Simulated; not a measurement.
SiC$_{2}$ (P4_2/mmc), relaxed with PBEsol (plane waves, PAW): a = 3.1564 Å, b = 3.1564 Å, c = 6.8696 Å, α = 90.00°, β = 90.00°, γ = 90.00°.

| Quantity | Result |
|---|---|
| ΔH_f (eV/atom) | 0.43 |
| B₀ by P(V) fit (GPa) | 162 |

Problem. The same phase is relaxed and computed with PBE in the same code. What are the cell and these values now?

Solution. a = b = 3.1814 Å, c = 6.8851 Å, α = β = γ = 90.00°.

- ΔH_f (eV/atom) = 0.43
- B₀ by P(V) fit (GPa) = 155

Typed or built starts, not in the databases checked: SiC2, P4_2/mmc (Si on 2e, C on 4i). All cells were relaxed under the symmetry of their starts (and spin orders); stability against distortions was not tested throughout.

Potentials: the earlier of the program's two PAW sets. The files were generated under PBE; for other functionals the program regenerates the frozen cores, and for LDA and PBEsol the local potential too.

The program is a plane-wave DFT code.

Formation energies count from the lowest solids of the elements computed at the same level, not from gases.
